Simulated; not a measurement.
HgS:
```
CELL_PARAMETERS angstrom
      4.20079     0.00000     0.00000
     -2.10039     3.63799     0.00000
      0.00000     0.00000     9.57356
ATOMIC_POSITIONS crystal
  Hg 0.73281 0.00000 0.66667
  Hg 0.00000 0.73281 0.33333
  Hg 0.26719 0.26719 0.00000
  S  0.48366 0.00000 0.16667
  S  0.00000 0.48366 0.83333
  S  0.51634 0.51634 0.50000
```

Relaxed with r²SCAN+D4. Independent-particle spectrum: no excitons, no local fields, no scissors shift; 0.1 eV broadening; ε₁ of the summed bands alone.

**Question.** Tabulate the dielectric function from DFT-r²SCAN+D4 with PAW potentials.

**Answer.** 

```csv
E (eV),ε₁ xx,ε₂ xx,ε₁ zz,ε₂ zz
0.0,7.17,0.00,8.52,0.00
0.5,7.24,0.00,8.62,0.00
1.0,7.46,0.00,8.95,0.00
1.5,7.90,0.00,9.59,0.00
2.0,8.74,0.12,10.95,0.14
2.5,9.99,0.34,12.79,0.74
3.0,13.43,2.64,20.32,4.59
3.5,11.69,6.96,11.10,14.20
4.0,9.66,9.94,4.29,14.49
4.5,2.32,12.57,0.71,12.98
5.0,-0.10,9.54,0.96,15.08
5.5,2.00,7.28,-1.74,9.35
6.0,0.95,6.36,-2.42,5.67
6.5,-2.82,6.46,-2.74,3.35
7.0,-1.16,3.73,-1.45,2.75
7.5,-0.56,4.03,0.37,3.69
8.0,-0.84,3.74,-0.75,4.22
8.5,-0.69,2.88,-1.07,2.96
9.0,-0.10,2.83,-0.30,2.35
9.5,-0.14,2.50,-0.16,3.08
10.0,-0.31,2.85,-1.07,2.99
10.5,-0.79,2.50,-1.02,2.19
11.0,-0.34,2.21,-0.79,1.91
11.5,-0.17,1.90,-0.31,1.74
12.0,-0.20,1.78,-0.37,1.72
```

**Question.** From ε at 3.3 eV (xx: 13.66 + 6.27i), find n, k, the normal reflectivity and the absorption coefficient.

**Answer.** n = 3.79, k = 0.828, R = 36 %, α = 2kE/ħc = 280000 cm⁻¹.

With all bands, ε∞ without local fields is 7.37 (xx = yy), 8.71 (zz).

Space group P3_221. Symmetry was held in the r²SCAN+D4 relaxation; of distortions, only those at the zone centre were tested. Spin–orbit coupling is left out wherever it is not named.

Potentials: the later of the program's two PAW sets.
